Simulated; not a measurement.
GePt:
```yaml
crystal:
  lattice:
    - [5.73849, 0.00000, 0.00000]
    - [0.00000, 3.71572, 0.00000]
    - [0.00000, 0.00000, 6.06532]
  atoms:
    - { symbol: Pt, position: [0.00092, 0.25000, 0.19083] }
    - { symbol: Pt, position: [0.49908, 0.75000, 0.69083] }
    - { symbol: Pt, position: [0.50092, 0.25000, 0.30917] }
    - { symbol: Pt, position: [0.99908, 0.75000, 0.80917] }
    - { symbol: Ge, position: [0.18456, 0.25000, 0.58907] }
    - { symbol: Ge, position: [0.31544, 0.75000, 0.08907] }
    - { symbol: Ge, position: [0.68456, 0.25000, 0.91093] }
    - { symbol: Ge, position: [0.81544, 0.75000, 0.41093] }
```

Relaxed with PBEsol. Special points in fractions of this cell's reciprocal vectors: Γ (0.000, 0.000, 0.000); X (0.500, 0.000, 0.000); S (0.500, 0.500, 0.000); Y (0.000, 0.500, 0.000); Z (0.000, 0.000, 0.500); U (0.500, 0.000, 0.500); R (0.500, 0.500, 0.500); T (0.000, 0.500, 0.500).

Q: List the band energies nearest the Fermi level at these points for plane-wave PAW PBEsol.

A: In eV from the Fermi level; about four levels below and three above (degenerate sets whole), none deeper than 8.9 eV; points with the same levels are listed once.

```tsv
k	below	above
Γ	-2.46 -1.60 -1.45 -1.01	0.60 0.89 2.95
X	-2.50 -2.50 -0.04 -0.04	1.20 1.20 2.21 2.21
S	-1.96 -1.96 -1.96 -1.96	0.61 0.61 0.61 0.61
Y	-1.65 -1.65 -0.19 -0.19	2.02 2.02 2.18 2.18
Z	-1.89 -1.89 -0.02 -0.02	1.00 1.00 1.85 1.85
U	-2.89 -2.89 -1.40 -1.40	0.66 0.66 1.77 1.77
R	-2.51 -2.51 -2.51 -2.51	2.45 2.45 2.45 2.45
T	-2.55 -2.55 -2.19 -2.19	0.44 0.44 1.04 1.04
```

Space group Pnma. The PBEsol relaxation kept the symmetry of its start. No spin polarisation was allowed. Spin–orbit coupling is left out wherever it is not named.

Potentials: the later of the program's two PAW sets.
